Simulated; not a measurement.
FeLi4Nb6O18:
```
CELL_PARAMETERS angstrom
      5.16689     0.00000     0.00000
     -2.58345     4.47466     0.00000
      0.00000     0.00000    13.88353
ATOMIC_POSITIONS crystal
  Fe 0.00000 0.00000 0.21007
  Li 0.66667 0.33333 0.55795
  Li 0.33333 0.66667 0.38922
  Li 0.33333 0.66667 0.88250
  Li 0.00000 0.00000 0.72203
  Nb 0.33333 0.66667 0.16487
  Nb 0.66667 0.33333 0.33953
  Nb 0.00000 0.00000 0.50347
  Nb 0.33333 0.66667 0.66882
  Nb 0.66667 0.33333 0.83621
  Nb 0.00000 0.00000 0.99426
  O  0.05255 0.73409 0.10511
  O  0.68154 0.94745 0.10511
  O  0.00792 0.36908 0.27268
  O  0.26591 0.31846 0.10511
  O  0.36116 0.99208 0.27268
  O  0.63092 0.63884 0.27268
  O  0.70382 0.04683 0.43726
  O  0.34301 0.29618 0.43726
  O  0.67609 0.71426 0.60250
  O  0.95317 0.65699 0.43726
  O  0.03817 0.32391 0.60250
  O  0.28574 0.96183 0.60250
  O  0.37453 0.38192 0.76779
  O  0.00739 0.62547 0.76779
  O  0.33350 0.03468 0.93047
  O  0.61808 0.99261 0.76779
  O  0.70118 0.66650 0.93047
  O  0.96532 0.29882 0.93047
```
Starting moments (μB, in the order of the atoms Fe Li Li Li Li Nb Nb Nb Nb Nb Nb O O O O O O O O O O O O O O O O O O): 3.6 0.0 0.0 0.0 0.0 0.0 0.0 0.0 0.0 0.0 0.0 0.1 0.1 0.1 0.1 0.1 0.1 0.0 0.0 0.0 0.0 0.0 0.0 0.0 0.0 0.0 0.0 0.0 0.0.

Relaxed with r²SCAN. Special points in fractions of this cell's reciprocal vectors: Γ (0.000, 0.000, 0.000); M (0.500, 0.000, 0.000); K (0.333, 0.333, 0.000); A (0.000, 0.000, 0.500); L (0.500, 0.000, 0.500); H (0.333, 0.333, 0.500); H2 (0.333, 0.333, -0.500).

### Question
List the band energies nearest the valence-band maximum at these points for the unnamed program at the r²SCAN level (PAW).

### Answer
In eV from the valence-band maximum; about four levels below and three above (degenerate sets whole), none deeper than 8.9 eV; points with the same levels are listed once.

| k | below | above |
|---|---|---|
| Γ ↑ | -2.91 -2.91 -2.46 -1.77 -1.77 | 0.85 0.85 1.17 |
| M ↑ | -2.99 -2.40 -1.84 -1.77 | 0.86 1.15 1.23 |
| K ↑ | -2.98 -2.38 -1.97 -1.68 | 0.95 1.02 1.04 |
| A ↑ | -2.91 -2.91 -2.46 -1.77 -1.77 | 0.94 0.94 1.17 |
| L ↑ | -2.98 -2.40 -1.83 -1.78 | 0.90 1.16 1.22 |
| H ↑ | -2.95 -2.38 -1.98 -1.68 | 1.02 1.09 1.15 |
| Γ ↓ | -3.08 -3.08 -2.92 -2.92 0.00 | 0.74 0.74 0.98 0.98 |
| M ↓ | -3.26 -3.08 -3.00 -0.10 | 0.68 0.76 1.06 |
| K ↓ | -3.18 -3.08 -3.03 -0.15 | 0.50 0.76 1.07 |
| A ↓ | -3.09 -3.09 -2.90 -2.90 0.00 | 0.78 0.78 1.00 1.00 |
| L ↓ | -3.23 -3.10 -2.99 -0.10 | 0.68 0.77 1.06 |
| H ↓ | -3.19 -3.10 -3.05 -0.14 | 0.51 0.80 1.11 |

Space group P3. The start of the workflow was typed in or built on a structure type; neither database checked (COD, Materials Project) lists it. Whether it is the stable phase at ambient conditions was not checked. The cell was relaxed with r²SCAN under the symmetry of its start; whether a distortion lowers the energy is not shown. The final state is ferromagnetic, the only order run, not a proven ground state. Other orbital occupations within this spin state were not tried. No Hubbard U is applied. Scalar-relativistic: spin–orbit coupling is off unless named, which matters more the heavier the elements.

Potentials: the later of the program's two PAW sets.
